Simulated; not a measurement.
CdS:
```yaml
crystal:
  lattice:
    - [0.00000, 2.74738, 2.74738]
    - [2.74738, 0.00000, 2.74738]
    - [2.74738, 2.74738, 0.00000]
  atoms:
    - { symbol: Cd, position: [0.00000, 0.00000, 0.00000] }
    - { symbol: S, position: [0.50000, 0.50000, 0.50000] }
```

Relaxed with PBE. Special points in fractions of this cell's reciprocal vectors: Γ (0.000, 0.000, 0.000); X (0.500, 0.000, 0.500); U (0.625, 0.250, 0.625); K (0.375, 0.375, 0.750); L (0.500, 0.500, 0.500); W (0.500, 0.250, 0.750).

Question: List the band energies nearest the valence-band maximum at these points for PBE in a plane-wave PAW code.

Answer: In eV from the valence-band maximum; about four levels below and three above (degenerate sets whole), none deeper than 8.9 eV; … stands for higher levels left out; points with the same levels are listed once.

| k | below | above |
|---|---|---|
| Γ | -7.59 -7.59 -7.59 -7.59 -7.59 -0.73 -0.73 -0.73 | 0.86 … |
| X | -6.67 -4.14 -2.09 -2.09 | 0.26 6.04 9.74 |
| U | -6.95 -3.56 -3.45 -1.36 | 2.11 6.57 8.57 |
| L | -7.39 -7.39 -4.78 0.00 0.00 | 3.51 5.89 5.89 |
| W | -6.85 -3.13 -3.13 -2.81 | 3.37 6.69 … |

Space group Fm-3m (rock salt). This is a known high-pressure phase of the composition, computed here at zero pressure and temperature. The PBE relaxation kept the symmetry of its start; its stability against distortions is not shown here. Spin–orbit coupling is left out wherever it is not named.

Potentials: the later of the program's two PAW sets.
